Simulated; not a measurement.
A run. Input:

Input:
```yaml
crystal:
  lattice:
    - [0.0, 2.116289, 2.116289]
    - [2.116289, 0.0, 2.116289]
    - [2.116289, 2.116289, 0.0]
  atoms:
    - { symbol: N, position: [0.0, 0.0, 0.0] }
    - { symbol: Ta, position: [0.5, 0.5, 0.5] }
kpoints:
  mp_grid: { grid: [10, 10, 10] }
basis: { xc_grid: 2 }
hamiltonian:
  xc: pbesol
  pseudopotentials: { kind: paw }
scf:
  occupations: { method: gaussian, width: 0.05 }
relax:
  f_tol: 0.02
  max_steps: 150
  cell: {}
output: { eigenvalues: true }
```

Output (shortened):

```
Pseudopotential: N, paw, valence charge 5
Pseudopotential: Ta, paw, valence charge 13
Functional definition: PBEsol
Crystal: 2 atoms, lattice volume = 18.956 Å³
Basis set: ecut = 420 eV, 339 PW (Γ), exchange–correlation on 48×48×48 points (8 copies of the dense FFT grid, shifted against one another)
Bands: 13, of which v1, the nominal top of the filled ones, is band 9 counted from 1 (8 counted from 0)
Symmetry: 48 space group operations
Space group: Fm-3m (ITA 225), of the structure as read, at distance tolerance 2.7e-5 Å
k-points: 47 of 1000
automatic band count: the SCF goes on with 17 bands, as 13 were too few: the levels above may hold too much charge
SCF 1 converged in 6 iterations: F = -10186.822195 eV  dr2 = 8.67e-11
relax step   1: F+E_penalty+E_count = -10186.82219477 eV  Δ(F+E_penalty+E_count) = +0.000e0 eV  max|allowed force component| = 0.0 eV/Å  Δτ_max = 0.0000 Å  P = +44.200 GPa  Ω = 18.956 Å³  (6 SCF iters, dr2 threshold 1.00e-7 eV, accepted)
Crystal: 2 atoms, lattice volume = 21.371 Å³
Basis set: ecut = 420 eV, 411 PW (Γ), exchange–correlation on 48×48×48 points (8 copies of the dense FFT grid, shifted against one another)
Bands: 17, of which v1, the nominal top of the filled ones, is band 9 counted from 1 (8 counted from 0)
SCF 2 converged in 6 iterations: F = -10187.047856 eV  dr2 = 7.41e-10
relax step   2: F+E_penalty+E_count = -10187.04785564 eV  Δ(F+E_penalty+E_count) = -2.257e-1 eV  max|allowed force component| = 0.0 eV/Å  Δτ_max = 0.0000 Å  P = -7.914 GPa  Ω = 21.371 Å³  energy of the carried Pulay correction = -8.072e-3 eV  (6 SCF iters, …
Crystal: 2 atoms, lattice volume = 20.965 Å³
SCF 3 converged in 6 iterations: F = -10187.060839 eV  dr2 = 1.37e-10
relax step   3: F+E_penalty+E_count = -10187.06083916 eV  Δ(F+E_penalty+E_count) = -1.298e-2 eV  max|allowed force component| = 0.0 eV/Å  Δτ_max = 0.0000 Å  P = -1.219 GPa  Ω = 20.965 Å³  energy of the carried Pulay correction = -6.785e-3 eV  (6 SCF iters, …
Crystal: 2 atoms, lattice volume = 20.893 Å³
SCF 4 converged in 6 iterations: F = -10187.061336 eV  dr2 = 5.82e-12
relax step   4: F+E_penalty+E_count = -10187.06133645 eV  Δ(F+E_penalty+E_count) = -4.973e-4 eV  max|allowed force component| = 0.0 eV/Å  Δτ_max = 0.0000 Å  P = +0.046 GPa  Ω = 20.893 Å³  energy of the carried Pulay correction = -6.553e-3 eV  (6 SCF iters, …
Crystal: 2 atoms, lattice volume = 20.893 Å³
SCF 5 converged in 6 iterations: F = -10187.072062 eV  dr2 = 5.32e-14
relax step   5: F+E_penalty+E_count = -10187.07206240 eV  Δ(F+E_penalty+E_count) = -1.073e-2 eV  max|allowed force component| = 0.0 eV/Å  Δτ_max = 0.0000 Å  P = +0.761 GPa  Ω = 20.893 Å³  stress off target by 7.61e-1 GPa  SCF on the basis re-selected at this …
Crystal: 2 atoms, lattice volume = 20.936 Å³
SCF 6 converged in 6 iterations: F = -10187.072024 eV  dr2 = 2.03e-12
relax step   6: F+E_penalty+E_count = -10187.07202434 eV  Δ(F+E_penalty+E_count) = +3.806e-5 eV  max|allowed force component| = 0.0 eV/Å  Δτ_max = 0.0000 Å  P = +0.014 GPa  Ω = 20.936 Å³  energy of the carried Pulay correction = -1.425e-4 eV  (6 SCF iters, …
Crystal: 2 atoms, lattice volume = 20.936 Å³
SCF 7 converged in 7 iterations: F = -10187.072172 eV  dr2 = 8.03e-17
relax step   7: F+E_penalty+E_count = -10187.07217163 eV  Δ(F+E_penalty+E_count) = -1.473e-4 eV  max|allowed force component| = 0.0 eV/Å  Δτ_max = 0.0000 Å  P = +0.017 GPa  Ω = 20.936 Å³  stress off target by 1.70e-2 GPa  SCF on the basis re-selected at this …
SCF converged after 7 iterations
Stability not checked: this state was not tested for a lower state beside it, because too few of the mixer's solves of this state at the end of the SCF gave a …
Free energy (F): -10187.072172 eV
Harris-Foulkes:  -10187.072172 eV  (|F-HF|=5.46e-12)
Internal energy: -10187.070983 eV  (E = F + TS)
E sigma→0 (E₀):  -10187.071577 eV
Entropy (-TS):   -0.001189 eV (-0.594 meV/atom)
Fermi energy:    21.936562 eV
--- Per-component energies (eV) ---
  E_band       = -40.797242
  E_kinetic    = 501.599237
  E_local      = -574.144561  (includes V_loc(G=0)·N_el)
  E_nonlocal   = 62.952588
  E_hartree    = 193.172355
  E_xc         = -278.433602
  E_vxc        = -282.391941  (∫ρ·V_xc dr)
  E_paw        = -8395.592617  (= ΣΔE_a)
  E_vpaw       = -135.157513  (= ΣTr[D̂ρ^β])
  E_aug_tail   = 0.000239  (compensation charges beyond the density's cutoff)
  E_ewald      = -1696.866367
  E_core_change = 0.241745  (= ΣΔE_core)
  E_smearing   = -0.001189  (= −TS)
  E_closure    = 0.000000  (closes the sum)
  Σ components = -10187.072172   (vs F -10187.072172, Δ=0.00e0)
--- Forces (eV/Å), atoms counted from 1 ---
  atom   1  N      0.00000000     0.00000000     0.00000000
  atom   2  Ta     0.00000000     0.00000000     0.00000000
  max |Σ_I F_I| component: 0.0 eV/Å
--- Stress (GPa, compression-positive) ---
        0.016976       0.000000       0.000000
        0.000000       0.016976       0.000000
        0.000000       0.000000       0.016976
  P = ⅓ Tr σ = 0.0170 GPa (0.170 kbar)
--- Band table (eV; the first three rows and the last of 47) ---
  k-point 0: bands = ["-47.5003", "-13.7428", "-13.7428", "-13.7428", "2.9918", "18.0696", "18.0696", "18.0696", "19.7263", "19.7263", "19.7263", "21.9347", "21.9347", "23.5584", "31.0327", "46.2955", "46.2955"]
  k-point 1: bands = ["-47.4944", "-13.8370", "-13.7512", "-13.7512", "3.2396", "16.9397", "17.2935", "17.2935", "20.0957", "20.0957", "20.1801", "22.8838", "22.8838", "24.2564", "31.7759", "43.3476", "44.5740"]
  k-point 2: bands = ["-47.4791", "-14.0763", "-13.7731", "-13.7731", "3.9155", "15.0792", "16.0664", "16.0664", "20.7433", "20.9293", "20.9293", "24.8241", "24.8241", "25.7129", "33.5248", "40.0541", "41.3475"]
  k-point 46: bands = ["-47.4185", "-14.3598", "-14.2135", "-14.0716", "4.8793", "14.5791", "15.0497", "15.1393", "20.5652", "22.8434", "25.5650", "25.8700", "26.7093", "31.4514", "32.9643", "34.9921", "37.5184"]
--- Relaxed structure (5 steps of the walk, 5 accepted, 2 SCFs on fresh bases) ---
  F+E_penalty+E_count = -10187.07217163 eV   max|allowed force component| = 0.0 eV/Å   (the final SCF, on the basis selected at the relaxed cell)
  cell:  # Å, volume = 20.9363 Å³
    - [0.0, 2.18754484475421, 2.18754484475421]
    - [2.18754484475421, 0.0, 2.18754484475421]
    - [2.18754484475421, 2.18754484475421, 0.0]
  atoms:
    - { symbol: N, position: [0.0, 0.0, 0.0] }
    - { symbol: Ta, position: [0.5, 0.5, 0.5] }
```

Cost: very roughly 8 core-seconds on shared cores.

Symmetry was held in the PBEsol relaxation. The run is not spin-polarised. Spin–orbit coupling is left out wherever it is not named.

Potentials: the later of the program's two PAW sets.

The program is a plane-wave DFT code.
